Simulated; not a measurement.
# Calculated with an electronic-structure code: LaF, settings compared

The command:

```bash
dft run input.yaml --threads 1 --pin off --max-ram 2560MiB --backend cpu --events-out ev --progress --plain --runs-dir out
```

The input file (plane waves):

```yaml
crystal:
  lattice:
    - [0.0, 2.843346, 2.843346]
    - [2.843346, 0.0, 2.843346]
    - [2.843346, 2.843346, 0.0]
  atoms:
    - { symbol: La, position: [0.0, 0.0, 0.0] }
    - { symbol: F, position: [0.5, 0.5, 0.5] }
  symmetry: { tolerance: 0.0003 }
kpoints:
  mp_grid: { grid: [6, 6, 6], shift: [0, 0, 0] }
magnetization:
  spin_polarized: false
scf:
  occupations: { method: fermi_dirac }
hamiltonian:
  pseudopotentials: { kind: paw }
  xc: r2scan
basis:
  ecutwfc: 500
output:
  forces: true
  stress: true
  eigenvalues: true
  write_density: true
  write_potential: true
  elf: true
  volumetric_format: npy
```

Origin of the cell: a known structure type with other elements, at an estimated volume, so it need not be a known compound.

The smearing width isn't typed, so it takes its default of 0.1 eV.

Output of this run (shortened):

```
SCF iter   1: F=—  HF=-7076.454644 eV  Δρ=1.59e-2  dr2=1.38e-1  dr2_τ=3.36e-2
SCF iter   2: F=—  HF=-7076.501563 eV  Δρ=1.22e-2  dr2=4.35e-2  dr2_τ=6.22e-3
SCF iter   3: F=—  HF=-7076.492311 eV  Δρ=2.73e-3  dr2=2.54e-3  dr2_τ=1.78e-4
SCF iter   4: F=—  HF=-7076.492902 eV  Δρ=1.31e-3  dr2=2.89e-4  dr2_τ=4.64e-5
SCF iter   5: F=—  HF=-7076.493128 eV  Δρ=1.27e-4  dr2=5.73e-6  dr2_τ=2.22e-7
SCF iter   6: F=—  HF=-7076.493132 eV  Δρ=6.11e-5  dr2=2.08e-6  dr2_τ=5.32e-8
SCF iter   7: F=—  HF=-7076.493132 eV  Δρ=1.42e-5  dr2=1.07e-7  dr2_τ=2.43e-9
SCF iter   8: F=-7076.493132 eV  HF=-7076.493132 eV  Δρ=2.60e-6  dr2=2.47e-9  dr2_τ=5.68e-11
SCF 1 converged in 8 iterations: F = -7076.493132 eV  dr2 = 2.47e-9
SCF converged after 8 iterations
Free energy (F): -7076.493132 eV
Harris-Foulkes:  -7076.493132 eV  (|F-HF|=1.71e-9)
Internal energy: -7076.438458 eV  (E = F + TS)
E sigma→0 (E₀):  -7076.465795 eV
Entropy (-TS):   -0.054674 eV (-27.337 meV/atom)
Fermi energy:    10.936688 eV
--- Per-component energies (eV) ---
  E_band       = -79.460072
  E_kinetic    = 397.370303
  E_local      = -928.143179  (includes V_loc(G=0)·N_el)
  E_nonlocal   = 167.275451
  E_hartree    = 337.074895
  E_xc         = -210.151470
  E_vxc        = -274.642930  (∫ρ·V_xc dr)
  E_paw        = -5640.611473  (= ΣΔE_a)
  E_vpaw       = -132.065410  (= ΣTr[D̂ρ^β])
  E_aug_tail   = 0.000993  (compensation charges beyond the density's cutoff)
  E_vtau       = 16.594681  (kinetic-family band-sum trace: ∫τ·v_τ [+ j·A + Jᵃ·Aᵃ] dr)
  E_ewald      = -1199.291098
  E_core_change = 0.037121  (= ΣΔE_core)
  E_smearing   = -0.054674  (= −TS)
  Σ components = -7076.493132   (vs F -7076.493132, Δ=0.00e0)
--- Forces (eV/Å), atoms counted from 1 ---
  atom   1  La    -0.000000     0.000000    -0.000000
  atom   2  F      0.000000    -0.000000     0.000000
  max |Σ_I F_I| component: 0.0 eV/Å
--- Stress (GPa, compression-positive) ---
       -9.511699      -0.000000       0.000000
        0.000000      -9.511699       0.000000
       -0.000000      -0.000000      -9.511699
  P = ⅓ Tr σ = -9.5117 GPa (-95.117 kbar)
```

The same input was run again with these changes:

1. `scf.occupations.method` fermi_dirac → methfessel_paxton; `scf.occupations.width` default → 0.1; `scf.algorithm` default → direct_min; `basis.ecutwfc` 500 → "600 eV"
2. `scf.eigensolver.kind` default → davidson; `basis.precision` default → f64
3. `hamiltonian.hubbard` default → { sites: [{ species: La, l: f, u_eff: 2.0 }], double_counting: amf }
4. `basis.ecutwfc` 500 → "400 K"; `scf.max_iter` default → 75

| run | end | SCF iterations | P (GPa) | max force component (eV/Å) | moment (μB) | ΔE(σ→0) (meV/atom) |
| --- | --- | --- | --- | --- | --- | --- |
| base | converged | 8 | -9.51 | 0.000 | – | 0 |
| 1 | converged | 11 | -10.02 | 0.000 | – | -2.01 |
| 2 | converged | 8 | -9.51 | 0.000 | – | 0.00 |
| 3 | converged | 11 | -9.52 | 0.000 | – | – |
| 4 | input refused | 0 | – | – | – | – |

Energies are compared only where functional, datasets, charge and starting cell are the same.


The base run ran for 2.2 s on 1 thread of Intel(R) Xeon(R) 6975P-C (Granite Rapids), on a shared host, peak memory 0.57 GiB, from the program's own first density.
